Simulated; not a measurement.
Input file for the program:

Input:
```yaml
crystal:
  lattice:
    - [5.2506615857, 0.0, 0.0]
    - [0.0, 5.9664554091, 0.0]
    - [0.0, 0.0, 2.8723039164]
  atoms:
    - { symbol: Fe, position: [0.0, 0.0, 0.0] }
    - { symbol: Fe, position: [0.5, 0.5, 0.5] }
    - { symbol: As, position: [0.1786566243, 0.3630489722, 0.0] }
    - { symbol: As, position: [0.8213433757, 0.6369510278, 0.0] }
    - { symbol: As, position: [0.6786566243, 0.1369510278, 0.5] }
    - { symbol: As, position: [0.3213433757, 0.8630489722, 0.5] }
kpoints:
  mp_grid: { grid: [5, 5, 10] }
hamiltonian:
  xc: r2scan
  pseudopotentials: { kind: paw }
scf:
  occupations: { method: gaussian, width: 0.01 }
relax:
  f_tol: 0.01
  max_steps: 60
  cell: { stress_tol: 0.015 }
output: { eigenvalues: true }
```

Output (shortened):

```
Pseudopotential: Fe, paw, valence charge 16
Pseudopotential: As, paw, valence charge 15
Functional definition: r2SCAN
Crystal: 6 atoms, lattice volume = 89.983 Å³
Basis set: ecut = 500 eV, 2293 PW (Γ), exchange–correlation on 160×180×96 points (64 copies of the dense FFT grid, shifted against one another)
Bands: 56, of which v1, the nominal top of the filled ones, is band 46 counted from 1 (45 counted from 0)
Symmetry: 8 space group operations
Space group: Pnnm (ITA 58), of the structure as read, at distance tolerance 4.5e-5 Å
k-points: 54 of 250
SCF iter   1: F=—  HF=-28430.696899 eV  |F-HF|=—  |Δ(HF+E_count)|=         —  Δρ=8.95e-3  dr2=2.58e-2  dr2_τ=1.28e-1  ethr=1.77e-3  ⟨swp⟩=6.1  Hψ=10254  notcnv=0  defer=1
preconditioner: auto → Resta (q_TF=auto, 2.738 Å⁻¹)
SCF iter   2: F=—  HF=-28430.916653 eV  |F-HF|=—  |Δ(HF+E_count)|=   2.20e-1  Δρ=1.24e-2  dr2=1.12e-1  dr2_τ=1.21e-3  ethr=2.81e-5  ⟨swp⟩=3.0  Hψ=6829  notcnv=0  defer=122
SCF iter   3: F=—  HF=-28430.915093 eV  |F-HF|=—  |Δ(HF+E_count)|=   1.56e-3  Δρ=8.21e-3  dr2=4.53e-2  dr2_τ=6.68e-4  ethr=2.81e-5  ⟨swp⟩=3.0  Hψ=6190  notcnv=0  defer=122
SCF iter   4: F=—  HF=-28430.914183 eV  |F-HF|=—  |Δ(HF+E_count)|=   9.10e-4  Δρ=2.98e-3  dr2=5.37e-3  dr2_τ=1.28e-4  ethr=2.81e-5  ⟨swp⟩=2.0  Hψ=3664  notcnv=0  defer=122
SCF iter   5: F=—  HF=-28430.914647 eV  |F-HF|=—  |Δ(HF+E_count)|=   4.64e-4  Δρ=1.28e-3  dr2=1.29e-3  dr2_τ=1.40e-5  ethr=5.83e-6  ⟨swp⟩=2.6  Hψ=4003  notcnv=0  defer=122
SCF iter   6: F=—  HF=-28430.914650 eV  |F-HF|=—  |Δ(HF+E_count)|=   3.36e-6  Δρ=1.95e-4  dr2=4.06e-5  dr2_τ=4.15e-7  ethr=1.40e-6  ⟨swp⟩=2.0  Hψ=3704  notcnv=0  defer=122
SCF iter   7: F=—  HF=-28430.914662 eV  |F-HF|=—  |Δ(HF+E_count)|=   1.14e-5  Δρ=1.38e-4  dr2=1.75e-5  dr2_τ=2.26e-7  ethr=4.41e-8  ⟨swp⟩=2.0  Hψ=3693  notcnv=0  defer=122
SCF iter   8: F=—  HF=-28430.914661 eV  |F-HF|=—  |Δ(HF+E_count)|=   1.10e-6  Δρ=2.03e-5  dr2=2.93e-7  dr2_τ=5.65e-9  ethr=1.90e-8  ⟨swp⟩=1.7  Hψ=3012  notcnv=0  defer=122
SCF iter   9: F=-28430.914661 eV  HF=-28430.914661 eV  |F-HF|=5.32e-8  |Δ(HF+E_count)|=   6.80e-9  Δρ=1.04e-5  dr2=8.03e-8  dr2_τ=1.17e-9  ethr=1.09e-10  ⟨swp⟩=9.1  Hψ=13336  notcnv=0
SCF 1 converged in 9 iterations: F = -28430.914661 eV  dr2 = 8.03e-8
relax step   1: F+E_penalty+E_count = -28430.91466060 eV  Δ(F+E_penalty+E_count) = +0.000e0 eV  max|allowed force component| = 3.780e-4 eV/Å  Δτ_max = 0.0000 Å  P = -0.012 GPa  Ω = 89.983 Å³  (9 SCF iters, dr2 threshold 1.00e-7 eV, accepted)
Crystal: 6 atoms, lattice volume = 89.991 Å³
iter 1 solved again at ethr=1.40e-8 eV; its pass at ethr=3.10e-3 eV (dr2=1.29e-5 eV) is discarded
SCF iter   1: F=—  HF=-28430.914657 eV  |F-HF|=—  |Δ(HF+E_count)|=         —  Δρ=1.40e-4  dr2=1.38e-5  dr2_τ=1.08e-5  ethr=1.40e-8  ⟨swp⟩=2.0  Hψ=11584  notcnv=0
preconditioner: auto → Resta (q_TF=auto, 2.738 Å⁻¹)
SCF iter   2: F=—  HF=-28430.914662 eV  |F-HF|=—  |Δ(HF+E_count)|=   4.89e-6  Δρ=1.55e-4  dr2=1.78e-5  dr2_τ=2.25e-7  ethr=1.40e-8  ⟨swp⟩=2.0  Hψ=5292  notcnv=0
SCF iter   3: F=—  HF=-28430.914664 eV  |F-HF|=—  |Δ(HF+E_count)|=   1.84e-6  Δρ=5.30e-5  dr2=2.10e-6  dr2_τ=3.45e-8  ethr=1.40e-8  ⟨swp⟩=2.0  Hψ=3514  notcnv=0
SCF iter   4: F=—  HF=-28430.914662 eV  |F-HF|=—  |Δ(HF+E_count)|=   1.40e-6  Δρ=1.39e-5  dr2=1.64e-7  dr2_τ=2.80e-9  ethr=2.28e-9  ⟨swp⟩=1.4  Hψ=3059  notcnv=0
SCF iter   5: F=—  HF=-28430.914662 eV  |F-HF|=—  |Δ(HF+E_count)|=   4.99e-9  Δρ=4.15e-6  dr2=1.44e-8  dr2_τ=1.32e-9  ethr=1.78e-10  ⟨swp⟩=2.0  Hψ=3759  notcnv=0
SCF iter   6: F=-28430.914662 eV  HF=-28430.914662 eV  |F-HF|=1.93e-10  |Δ(HF+E_count)|=   2.65e-9  Δρ=1.38e-6  dr2=1.40e-9  dr2_τ=2.74e-11  ethr=8.12e-12  ⟨swp⟩=4.0  Hψ=10526  notcnv=0
SCF 2 converged in 6 iterations: F = -28430.914662 eV  dr2 = 1.40e-9
relax step   2: F+E_penalty+E_count = -28430.91466223 eV  Δ(F+E_penalty+E_count) = -1.624e-6 eV  max|allowed force component| = 8.293e-4 eV/Å  Δτ_max = 0.0001 Å  P = -0.011 GPa  Ω = 89.991 Å³  energy of the carried Pulay correction = -4.868e-6 eV  (6 SCF …
Crystal: 6 atoms, lattice volume = 89.983 Å³
iter 1 solved again at ethr=1.65e-9 eV; its pass at ethr=3.10e-3 eV (dr2=1.52e-6 eV) is discarded
SCF iter   1: F=—  HF=-28430.914667 eV  |F-HF|=—  |Δ(HF+E_count)|=         —  Δρ=4.18e-5  dr2=1.67e-6  dr2_τ=1.30e-6  ethr=1.65e-9  ⟨swp⟩=2.0  Hψ=11309  notcnv=0
preconditioner: auto → Resta (q_TF=auto, 2.738 Å⁻¹)
SCF iter   2: F=—  HF=-28430.914668 eV  |F-HF|=—  |Δ(HF+E_count)|=   1.10e-6  Δρ=5.30e-5  dr2=1.98e-6  dr2_τ=3.25e-8  ethr=1.65e-9  ⟨swp⟩=2.0  Hψ=4774  notcnv=0
SCF iter   3: F=—  HF=-28430.914668 eV  |F-HF|=—  |Δ(HF+E_count)|=   1.84e-7  Δρ=1.51e-5  dr2=2.35e-7  dr2_τ=3.04e-9  ethr=1.65e-9  ⟨swp⟩=2.0  Hψ=3504  notcnv=0
SCF iter   4: F=—  HF=-28430.914668 eV  |F-HF|=—  |Δ(HF+E_count)|=   2.13e-8  Δρ=4.72e-6  dr2=2.06e-8  dr2_τ=3.30e-10  ethr=2.55e-10  ⟨swp⟩=1.3  Hψ=3046  notcnv=0
SCF iter   5: F=-28430.914668 eV  HF=-28430.914668 eV  |F-HF|=7.28e-12  |Δ(HF+E_count)|=   2.13e-9  Δρ=1.26e-6  dr2=1.35e-9  dr2_τ=1.40e-10  ethr=2.33e-12  ⟨swp⟩=3.0  Hψ=12019  notcnv=0
SCF 3 converged in 5 iterations: F = -28430.914668 eV  dr2 = 1.35e-9
relax step   3: F+E_penalty+E_count = -28430.91466784 eV  Δ(F+E_penalty+E_count) = -5.607e-6 eV  max|allowed force component| = 3.121e-4 eV/Å  Δτ_max = 0.0000 Å  P = -0.001 GPa  Ω = 89.983 Å³  energy of the carried Pulay correction = -8.933e-7 eV  (5 SCF …
Crystal: 6 atoms, lattice volume = 89.983 Å³
iter 1 solved again at ethr=5.04e-8 eV; its pass at ethr=3.10e-3 eV (dr2=4.63e-5 eV) is discarded
SCF iter   1: F=—  HF=-28430.914666 eV  |F-HF|=—  |Δ(HF+E_count)|=         —  Δρ=3.91e-6  dr2=1.52e-9  dr2_τ=3.94e-10  ethr=5.04e-8  ⟨swp⟩=3.5  Hψ=17943  notcnv=0
preconditioner: auto → Resta (q_TF=auto, 2.738 Å⁻¹)
SCF iter   2: F=—  HF=-28430.914667 eV  |F-HF|=—  |Δ(HF+E_count)|=   1.35e-6  Δρ=2.03e-6  dr2=7.42e-10  dr2_τ=6.02e-10  ethr=1.65e-12  ⟨swp⟩=3.1  Hψ=7846  notcnv=0
SCF iter   3: F=—  HF=-28430.914667 eV  |F-HF|=—  |Δ(HF+E_count)|=   2.47e-8  Δρ=7.56e-7  dr2=2.85e-10  dr2_τ=5.09e-11  ethr=1.00e-12  ⟨swp⟩=2.0  Hψ=3789  notcnv=0
SCF iter   4: F=—  HF=-28430.914667 eV  |F-HF|=—  |Δ(HF+E_count)|=   2.24e-9  Δρ=1.53e-6  dr2=1.88e-9  dr2_τ=1.63e-11  ethr=1.00e-12  ⟨swp⟩=2.0  Hψ=5400  notcnv=0  recentre
SCF iter   5: F=—  HF=-28430.914667 eV  |F-HF|=—  |Δ(HF+E_count)|=  6.33e-10  Δρ=2.87e-7  dr2=1.12e-11  dr2_τ=1.15e-11  ethr=1.00e-12  ⟨swp⟩=2.0  Hψ=3519  notcnv=0
SCF iter   6: F=—  HF=-28430.914667 eV  |F-HF|=—  |Δ(HF+E_count)|=  4.84e-10  Δρ=1.15e-7  dr2=5.65e-12  dr2_τ=1.16e-12  ethr=1.00e-12  ⟨swp⟩=5.0  Hψ=11487  notcnv=0
SCF iter   7: F=-28430.914667 eV  HF=-28430.914667 eV  |F-HF|=1.46e-11  |Δ(HF+E_count)|=  4.37e-11  Δρ=1.76e-8  dr2=3.11e-13  dr2_τ=1.28e-14  ethr=1.00e-12  ⟨swp⟩=4.5  Hψ=10769  notcnv=0
SCF 4 converged in 7 iterations: F = -28430.914667 eV  dr2 = 3.11e-13
relax step   4: F+E_penalty+E_count = -28430.91466727 eV  Δ(F+E_penalty+E_count) = +5.603e-7 eV  max|allowed force component| = 3.114e-4 eV/Å  Δτ_max = 0.0000 Å  P = -0.001 GPa  Ω = 89.983 Å³  stress off target by 3.08e-3 GPa  SCF on the basis re-selected at …
basis re-selected at this cell: Δ(F+E_penalty+E_count) = +5.603e-7 eV, ΔP =  0.000 GPa vs the last step
the relaxation is at rest under the 8 symmetry operations that the run kept from its start: a minimum is not shown …
SCF converged after 7 iterations
Free energy (F): -28430.914667 eV
Harris-Foulkes:  -28430.914667 eV  (|F-HF|=1.46e-11)
Internal energy: -28430.914667 eV  (E = F + TS)
E sigma→0 (E₀):  -28430.914667 eV
Fermi energy:    14.865613 eV
--- Per-component energies (eV) ---
  E_band       = -1262.733239
  E_kinetic    = 1129.965000
  E_local      = -10430.274316  (includes V_loc(G=0)·N_el)
  E_nonlocal   = -2244.242427
  E_hartree    = 5339.959883
  E_xc         = -529.415258
  E_vxc        = -683.092581  (∫ρ·V_xc dr)
  E_paw        = -10145.033832  (= ΣΔE_a)
  E_vpaw       = 242.615569  (= ΣTr[D̂ρ^β])
  E_aug_tail   = 0.000473  (compensation charges beyond the density's cutoff)
  E_vtau       = 42.375233  (kinetic-family band-sum trace: ∫τ·v_τ [+ j·A + Jᵃ·Aᵃ] dr)
  E_ewald      = -11545.465609
  E_core_change = -6.408581  (= ΣΔE_core)
  E_smearing   =  0.000000  (= −TS)
  E_closure    = 0.000000  (closes the sum)
  Σ components = -28430.914667   (vs F -28430.914667, Δ=0.00e0)
  [band-id]    e_kinetic+e_local+e_nonlocal+2·e_hartree+e_vxc+e_vpaw+e_augmentation_tail+e_vtau = -1262.733284   (vs E_band -1262.733239, Δ=-4.56e-5)
--- Forces (eV/Å), atoms counted from 1 ---
  atom   1  Fe     0.00000000     0.00000000     0.00000000
  atom   2  Fe     0.00000000     0.00000000     0.00000000
  atom   3  As    -0.00031140    -0.00016496     0.00000000
  atom   4  As     0.00031140     0.00016496     0.00000000
  atom   5  As    -0.00031140     0.00016496     0.00000000
  atom   6  As     0.00031140    -0.00016496     0.00000000
  max |Σ_I F_I| component: 0.0 eV/Å
--- Stress (GPa, compression-positive) ---
       -0.003077       0.000000       0.000000
        0.000000       0.000838       0.000000
        0.000000       0.000000      -0.001477
  P = ⅓ Tr σ = -0.0012 GPa (-0.012 kbar)
--- Band table (eV; the first three rows and the last of 54) ---
  k-point 0: bands = ["-74.9119", "-74.9117", "-39.8191", "-39.8191", "-39.7476", "-39.7473", "-39.3751", "-39.3747", "-21.5527", "-21.5491", "-21.4939", "-21.4889", "-21.4880", "-21.4867", "-21.4589", "-21.4545", "-21.4065", "-21.4028", "-21.4025", …
  k-point 1: bands = ["-74.9114", "-74.9113", "-39.8252", "-39.8251", "-39.7469", "-39.7466", "-39.3746", "-39.3742", "-21.5483", "-21.5449", "-21.4957", "-21.4889", "-21.4833", "-21.4824", "-21.4601", "-21.4560", "-21.4080", "-21.4046", "-21.4042", …
  k-point 2: bands = ["-74.9102", "-74.9100", "-39.8410", "-39.8409", "-39.7450", "-39.7448", "-39.3731", "-39.3727", "-21.5371", "-21.5342", "-21.5004", "-21.4946", "-21.4686", "-21.4680", "-21.4632", "-21.4600", "-21.4117", "-21.4091", "-21.4085", …
  k-point 53: bands = ["-74.9069", "-74.9069", "-39.8821", "-39.8821", "-39.7401", "-39.7401", "-39.3692", "-39.3692", "-21.5127", "-21.5123", "-21.5073", "-21.5068", "-21.4728", "-21.4728", "-21.4323", "-21.4319", "-21.4223", "-21.4216", "-21.4173", …
--- Relaxed structure (3 steps of the walk, 3 accepted, 1 SCFs on fresh bases) ---
  F+E_penalty+E_count = -28430.91466727 eV   max|allowed force component| = 3.114e-4 eV/Å   (the final SCF, on the basis selected at the relaxed cell)
  cell:  # Å, volume = 89.9831 Å³
    - [5.249517893098319, 0.0, 0.0]
    - [0.0, 5.966012895478709, 0.0]
    - [0.0, 0.0, 2.8731431729676653]
  atoms:
    - { symbol: Fe, position: [0.0, 0.0, 0.0] }
    - { symbol: Fe, position: [0.5, 0.5, 0.5] }
    - { symbol: As, position: [0.1786722786077833, 0.36305080495135017, 0.0] }
    - { symbol: As, position: [0.8213277213922168, 0.6369491950486499, 0.0] }
    - { symbol: As, position: [0.6786722786077832, 0.13694919504864983, 0.5] }
    - { symbol: As, position: [0.3213277213922167, 0.8630508049513501, 0.5] }
```

Cost: about 2.7 core-minutes (a rough figure) on shared cores.

The first step of the workflow began from a Materials Project structure, measured or hypothetical; the Crystallography Open Database files this formula in space group No. 58, but the cells were not matched. Whether it is the stable phase at ambient conditions was not checked. The cell was relaxed with r²SCAN under the symmetry of its start; its stability against distortions is not shown here. No spin polarisation was allowed. Spin–orbit coupling is left out wherever it is not named.

Potentials: the later of the program's two PAW sets.

The program is a plane-wave DFT code.
